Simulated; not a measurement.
With DFT-PBEsol with PAW potentials, BeSnN2 in the trigonal phase (R-3m; Sn on 3b, Be on 3a, N on 6c) relaxes to a = 3.291 Å, c = 15.764 Å. Sn has 6 nearest neighbours from 2.19 Å (octahedral); Be has 2 nearest neighbours from 1.53 Å (linear). Against the elements it lies at -0.18 eV/atom, with no fitted shifts.

The Kohn–Sham gap is 1.32 eV (indirect). The screened hybrid HSE06 puts the gap at 2.40 eV. Gap from PBEsol with spin–orbit coupling: 1.32 eV. The electron mass is 0.17, 0.17, 0.33 mₑ (principal values). The hole mass is 0.40, 0.99, 8.5 mₑ (principal values).

An equation-of-state fit gives a bulk modulus of 152 GPa. The relaxed-ion elastic constants in GPa are C11 = 258, C12 = 79.9, C13 = 80.0, C14 = -0.4, C33 = 460, C44 = -0.8. Perturbation theory gives ε∞ = 6.51 (xx = yy), 5.81 (zz). Born charges are Sn +3.99, Be +1.56, N -2.78 e. Without the LO–TO term the highest mode at Γ lies at 1269 cm⁻¹.

The start of the workflow was typed in or built on a structure type; neither database checked (COD, Materials Project) lists it. Whether it is the stable phase at ambient conditions was not checked. The PBEsol relaxation kept the symmetry of its start; whether a distortion lowers the energy is not shown. The references are the lowest solids computed at this level, not always the standard phases (solids in place of the gases). Spin–orbit coupling is left out wherever it is not named.

Potentials: the earlier of the program's two PAW sets. The files were generated under PBE; for other functionals the program regenerates the frozen cores, and for LDA and PBEsol the local potential too.
